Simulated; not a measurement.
Method: DFT PBE, scalar-relativistic, plane waves, PAW. All cells share a 420 eV cutoff and Γ-centred k meshes spaced at most about 0.3 Å⁻¹ (2π included). No spin polarisation.

Temperature and zero-point effects are left out.

Two relaxed structures of KZnH:

1.

```
K Zn H
1.0
     3.68254    0.00000    0.00000
    -1.84127    3.18918    0.00000
     0.00000    0.00000   11.74809
K Zn H
2 2 2
Direct
  0.66667 0.33333 0.50000
  0.00000 0.00000 0.00000
  0.66667 0.33333 0.77101
  0.66667 0.33333 0.22899
  0.00000 0.00000 0.34225
  0.00000 0.00000 0.65775
```

2.

```
K Zn H
1.0
     4.37048    0.00000    0.00000
     0.00000    4.37048    0.00000
     0.00000    0.00000    7.11724
K Zn H
2 2 2
Direct
  0.00000 0.50000 0.28981
  0.50000 0.00000 0.71019
  0.00000 0.50000 0.83942
  0.50000 0.00000 0.16058
  0.00000 0.00000 0.00000
  0.50000 0.50000 0.00000
```

Question: Which form is favoured at zero pressure, and by what margin per atom?

Answer: Cell 2 is lower, by 61 meV/atom. Cell 1 has space group P-6m2 (No. 187), 23.0 Å³/atom and a gap of 1.37 eV on its mesh; cell 2 has the matlockite type, space group P4/nmm (No. 129), 22.7 Å³/atom and a gap of 0.17 eV. Counting H atoms around K and Zn (those within 1.25 times the shortest such distance or 1.15 times the sum of covalent radii, 1.27 where that leaves under three; the shortest distance is added where it exceeds 1.18 times the sum of covalent radii; a slash parts the counts of unlike sites), cell 1 has K 2 from 4.0 Å/6, Zn 3 from 2.5 Å and cell 2 has K 4, Zn 4 from 2.5 Å. Even the lower one lies +0.23 eV/atom against the reference forms of the elements (uncorrected), so neither is stable at this level. In cell 1, K on its first site has 6 H at 2.82 Å, 2 Zn at 3.18 Å and 6 K at 3.68 Å; around Zn lie 3 H at 2.51 Å, 1 K at 3.18 Å, 3 K at 3.43 Å and 6 Zn at 3.68 Å; around H lie 3 Zn at 2.51 Å, 3 K at 2.82 Å, 7 H at 3.68–3.71 Å and 1 K at 4.02 Å; 1 more site not described. In cell 2, around K lie 4 H at 3.00 Å, 5 Zn at 3.21–3.22 Å, 1 Zn at 3.91 Å and 8 K at 4.30–4.37 Å; Zn is surrounded by 4 H at 2.47 Å and 5 K at 3.21–3.22 Å; around H lie 4 Zn at 2.47 Å, 4 K at 3.00 Å and 4 H at 3.09 Å. Both come from invented guesses.

Kohn–Sham gaps at this level usually fall short of measured ones. With hydrogen, zero-point motion can shift such differences by 10 meV/atom or more. Cells relaxed within their symmetry can be saddle points.
